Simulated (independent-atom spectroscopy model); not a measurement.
X-ray fluorescence of Mg₂SiNi₃

Material: Mg₂SiNi₃, density 5.415 g/cm³ (from a DFT-relaxed cell). Simulated primary fluorescence of a thick homogeneous sample (Sherman equation, xraylib cascade cross sections); no secondary enhancement or detector response. Only a fixed set of main lines is modelled (Kα, Kβ; from Sc Lℓ, Lη, Lα, Lβ1-4,6,15, Lγ1-3; from Gd Mα and Mβ, which are rough), and Siegbahn partners within 80 eV are merged at their weighted mean. Lines under 1 keV or 0.3 % are left out.

Conditions: 12 keV photons, incidence 60°, take-off 40° from the surface.

```tsv
energy (keV)	assignment	relative intensity	depth (μm)
7.472	Ni Kα1,2	100.0	9.1
8.265	Ni Kβ1,3	15.3	10
```

The depth is the 1/e sampling depth of each line in this geometry.

No peak is listed for Mg, Si: its lines are not excited, lie outside the range or fall under the cut.
